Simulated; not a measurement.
Input:

Input:
```yaml
crystal:
  lattice:
    - [5.3661406423, 3.3368712258, 0.0]
    - [-5.3661406423, 3.3368712258, 0.0]
    - [-3.2480681615, 0.0, 5.4139331802]
  atoms:
    - { symbol: Ni, position: [0.8170550603, 0.671376779, 0.1453800064] }
    - { symbol: Ni, position: [0.1829449397, 0.328623221, 0.8546199936] }
    - { symbol: Ni, position: [0.671376779, 0.8170550603, 0.3546199936] }
    - { symbol: Ni, position: [0.328623221, 0.1829449397, 0.6453800064] }
    - { symbol: Ni, position: [0.5, 0.0, 0.5] }
    - { symbol: Ni, position: [0.0, 0.5, 0.0] }
    - { symbol: Ni, position: [0.0874694582, 0.7391267962, 0.5857860447] }
    - { symbol: Ni, position: [0.9125305418, 0.2608732038, 0.4142139553] }
    - { symbol: Ni, position: [0.7391267962, 0.0874694582, 0.9142139553] }
    - { symbol: Ni, position: [0.2608732038, 0.9125305418, 0.0857860447] }
    - { symbol: Ge, position: [0.8968676169, 0.8968676169, 0.75] }
    - { symbol: Ge, position: [0.1031323831, 0.1031323831, 0.25] }
    - { symbol: Ge, position: [0.2831346247, 0.5847330416, 0.4510881939] }
    - { symbol: Ge, position: [0.7168653753, 0.4152669584, 0.5489118061] }
    - { symbol: Ge, position: [0.5847330416, 0.2831346247, 0.0489118061] }
    - { symbol: Ge, position: [0.4152669584, 0.7168653753, 0.9510881939] }
kpoints:
  mp_grid: { grid: [8, 8, 8] }
hamiltonian:
  xc: r2scan
  pseudopotentials: { paw: { folder: ./paw }, kind: paw }
scf:
  occupations: { method: gaussian, width: 0.05 }
relax:
  f_tol: 0.01
  max_steps: 60
  cell: { stress_tol: 0.015 }
output: { eigenvalues: true }
```

Output (shortened):

```
Pseudopotential: Ni, paw, valence charge 18
Pseudopotential: Ge, paw, valence charge 14
Functional definition: r2SCAN
Crystal: 16 atoms, lattice volume = 193.885 Å³
Basis set: ecut = 500 eV, 4919 PW (Γ), exchange–correlation on 192×192×192 points (64 copies of the dense FFT grid, shifted against one another)
Bands: 159, of which v1, the nominal top of the filled ones, is band 132 counted from 1 (131 counted from 0)
Symmetry: 4 space group operations
Space group: C2/c (ITA 15), of the structure as read, at distance tolerance 5.8e-5 Å
k-points: 150 of 512
SCF 1 converged in 18 iterations: F = -84274.673948 eV  dr2 = 4.61e-8
relax step   1: F+E_penalty+E_count = -84274.67394802 eV  Δ(F+E_penalty+E_count) = +0.000e0 eV  max|allowed force component| = 1.205e-2 eV/Å  Δτ_max = 0.0000 Å  P = -0.023 GPa  Ω = 193.885 Å³  (18 SCF iters, dr2 threshold 1.00e-7 eV, accepted)
Crystal: 16 atoms, lattice volume = 193.880 Å³
SCF 2 converged in 9 iterations: F = -84274.674038 eV  dr2 = 1.67e-8
relax step   2: F+E_penalty+E_count = -84274.67403759 eV  Δ(F+E_penalty+E_count) = -8.957e-5 eV  max|allowed force component| = 8.955e-3 eV/Å  Δτ_max = 0.0009 Å  P = -0.011 GPa  Ω = 193.880 Å³  energy of the carried Pulay correction = +3.275e-6 eV  (9 SCF …
Crystal: 16 atoms, lattice volume = 193.885 Å³
Basis set: ecut = 500 eV, 4915 PW (Γ), exchange–correlation on 192×192×192 points (64 copies of the dense FFT grid, shifted against one another)
SCF 3 converged in 11 iterations: F = -84274.674128 eV  dr2 = 1.61e-9
relax step   3: F+E_penalty+E_count = -84274.67412785 eV  Δ(F+E_penalty+E_count) = -9.026e-5 eV  max|allowed force component| = 2.734e-3 eV/Å  Δτ_max = 0.0025 Å  P = -0.001 GPa  Ω = 193.885 Å³  energy of the carried Pulay correction = +2.582e-7 eV  (11 SCF …
Crystal: 16 atoms, lattice volume = 193.885 Å³
SCF 4 converged in 8 iterations: F = -84274.674125 eV  dr2 = 6.01e-12
relax step   4: F+E_penalty+E_count = -84274.67412460 eV  Δ(F+E_penalty+E_count) = +3.250e-6 eV  max|allowed force component| = 2.734e-3 eV/Å  Δτ_max = 0.0000 Å  P = -0.001 GPa  Ω = 193.885 Å³  stress off target by 1.05e-2 GPa  SCF on the basis re-selected at …
SCF converged after 8 iterations
Free energy (F): -84274.674125 eV
Harris-Foulkes:  -84274.674125 eV  (|F-HF|=1.46e-11)
Internal energy: -84274.662505 eV  (E = F + TS)
E sigma→0 (E₀):  -84274.668315 eV
Entropy (-TS):   -0.011620 eV (-0.726 meV/atom)
Fermi energy:    16.883457 eV
--- Per-component energies (eV) ---
  E_band       = -3591.080486
  E_kinetic    = 3987.428974
  E_local      = -40632.287011  (includes V_loc(G=0)·N_el)
  E_nonlocal   = 187.917338
  E_hartree    = 21475.198788
  E_xc         = -1492.258135
  E_vxc        = -2030.534696  (∫ρ·V_xc dr)
  E_paw        = -28891.140702  (= ΣΔE_a)
  E_vpaw       = -8185.584515  (= ΣTr[D̂ρ^β])
  E_aug_tail   = 0.004775  (compensation charges beyond the density's cutoff)
  E_vtau       = 131.577129  (kinetic-family band-sum trace: ∫τ·v_τ [+ j·A + Jᵃ·Aᵃ] dr)
  E_ewald      = -38900.011293
  E_core_change = -9.515238  (= ΣΔE_core)
  E_smearing   = -0.011620  (= −TS)
  E_closure    = 0.000000  (closes the sum)
  Σ components = -84274.674125   (vs F -84274.674125, Δ=0.00e0)
--- Forces (eV/Å), atoms counted from 1 ---
  atom   1  Ni     0.00111968    -0.00031876     0.00236916
  atom   2  Ni    -0.00111968     0.00031876    -0.00236916
  atom   3  Ni    -0.00111968    -0.00031876    -0.00236916
  atom   4  Ni     0.00111968     0.00031876     0.00236916
  atom   5  Ni     0.00000000     0.00000000     0.00000000
  atom   6  Ni     0.00000000     0.00000000     0.00000000
  atom   7  Ni    -0.00273387     0.00127783     0.00029714
  atom   8  Ni     0.00273387    -0.00127783    -0.00029714
  atom   9  Ni     0.00273387     0.00127783    -0.00029714
  atom  10  Ni    -0.00273387    -0.00127783     0.00029714
  atom  11  Ge     0.00000000    -0.00128845     0.00000000
  atom  12  Ge     0.00000000     0.00128845     0.00000000
  atom  13  Ge    -0.00133884    -0.00026392    -0.00002573
  atom  14  Ge     0.00133884     0.00026392     0.00002573
  atom  15  Ge     0.00133884    -0.00026392     0.00002573
  atom  16  Ge    -0.00133884     0.00026392    -0.00002573
  max |Σ_I F_I| component: 8.67e-19 eV/Å
--- Stress (GPa, compression-positive) ---
        0.010008       0.000000      -0.003161
        0.000000      -0.004039       0.000000
       -0.003161       0.000000      -0.008388
  P = ⅓ Tr σ = -0.0008 GPa (-0.008 kbar)
--- Band table (eV; the first three rows and the last of 150) ---
  k-point 0: bands = ["-90.1445", "-90.1436", "-90.1436", "-90.1434", "-90.0635", "-90.0631", "-90.0586", "-90.0583", "-89.9597", "-89.9595", "-49.1497", "-49.1468", "-49.1438", "-49.1412", "-49.0990", "-49.0967", "-49.0925", "-49.0890", "-49.0520", …
  k-point 1: bands = ["-90.1445", "-90.1436", "-90.1436", "-90.1434", "-90.0635", "-90.0631", "-90.0586", "-90.0583", "-89.9597", "-89.9595", "-49.1494", "-49.1466", "-49.1440", "-49.1415", "-49.0986", "-49.0967", "-49.0925", "-49.0896", "-49.0515", …
  k-point 2: bands = ["-90.1444", "-90.1437", "-90.1436", "-90.1435", "-90.0634", "-90.0632", "-90.0585", "-90.0584", "-89.9596", "-89.9595", "-49.1488", "-49.1460", "-49.1446", "-49.1421", "-49.0978", "-49.0967", "-49.0928", "-49.0911", "-49.0501", …
  k-point 149: bands = ["-90.1440", "-90.1440", "-90.1436", "-90.1436", "-90.0634", "-90.0634", "-90.0583", "-90.0583", "-89.9596", "-89.9596", "-49.1480", "-49.1480", "-49.1430", "-49.1430", "-49.0973", "-49.0973", "-49.0938", "-49.0938", "-49.0443", …
--- Relaxed structure (3 steps of the walk, 3 accepted, 1 SCFs on fresh bases) ---
  F+E_penalty+E_count = -84274.67412460 eV   max|allowed force component| = 2.734e-3 eV/Å   (the final SCF, on the basis selected at the relaxed cell)
  cell:  # Å, volume = 193.8847 Å³
    - [5.36420824822194, 3.3383318143082525, 0.0011726518755825418]
    - [-5.36420824822194, 3.3383318143082525, -0.0011726518755825418]
    - [-3.2457154079253105, 0.0, 5.412793727055399]
  atoms:
    - { symbol: Ni, position: [0.8164683060467817, 0.6709649658462493, 0.1452398471341794] }
    - { symbol: Ni, position: [0.1835316939532181, 0.32903503415375074, 0.8547601528658205] }
    - { symbol: Ni, position: [0.6709649658462493, 0.8164683060467817, 0.35476015286582063] }
    - { symbol: Ni, position: [0.32903503415375057, 0.18353169395321825, 0.6452398471341794] }
    - { symbol: Ni, position: [0.5, -2.7755575615628914e-17, 0.5] }
    - { symbol: Ni, position: [-4.3903411722084895e-17, 0.5, 0.0] }
    - { symbol: Ni, position: [0.08752633170340954, 0.7394426914559621, 0.5857685812066273] }
    - { symbol: Ni, position: [0.9124736682965903, 0.2605573085440379, 0.4142314187933726] }
    - { symbol: Ni, position: [0.7394426914559619, 0.08752633170340973, 0.9142314187933726] }
    - { symbol: Ni, position: [0.26055730854403775, 0.9124736682965904, 0.08576858120662742] }
    - { symbol: Ge, position: [0.8968079503852008, 0.8968079503852009, 0.75] }
    - { symbol: Ge, position: [0.1031920496147992, 0.10319204961479922, 0.25] }
    - { symbol: Ge, position: [0.2828494007026964, 0.5847284483210453, 0.45114956725096056] }
    - { symbol: Ge, position: [0.7171505992973035, 0.4152715516789547, 0.5488504327490394] }
    - { symbol: Ge, position: [0.5847284483210452, 0.28284940070269643, 0.048850432749039475] }
    - { symbol: Ge, position: [0.4152715516789546, 0.7171505992973037, 0.9511495672509606] }
```

Cost: about 70 core-minutes (a rough figure) on shared cores.

The workflow started from a Materials Project entry (that database holds measured and hypothetical structures alike); the Crystallography Open Database copy checked does not list it. Its standing as an ambient phase is unchecked. Symmetry was held in the r²SCAN relaxation; whether a distortion lowers the energy is not shown. The run is not spin-polarised. Spin–orbit coupling is left out wherever it is not named.

Potentials: the earlier of the program's two PAW sets. The files were generated under PBE; for other functionals the program regenerates the frozen cores, and for LDA and PBEsol the local potential too.

The program is a plane-wave DFT code.
